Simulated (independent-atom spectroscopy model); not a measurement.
# BaSrEr₄O₈: ion backscattering

Material: BaSrEr₄O₈, density 8.009 g/cm³ (from a DFT-relaxed cell). Calculated for a thin film: kinematic factor at the mean atomic weight, Rutherford cross section in the laboratory frame with L'Ecuyer screening, area = atoms × cross section. Energy loss, isotope splitting and nuclear resonances are left out, resolution is ideal, and atoms about as light as the ion give no peak.

Conditions: 2 MeV ⁷Li ions, scattering angle 170°.

```tsv
energy (keV)	assignment	relative intensity	kinematic factor	cross section (b/sr)
309	O	1.9	0.1544	0.124
1454	Sr	7.8	0.7272	4.18
1633	Ba	17.0	0.8163	9.08
1693	Er	100.0	0.8465	13.4
```
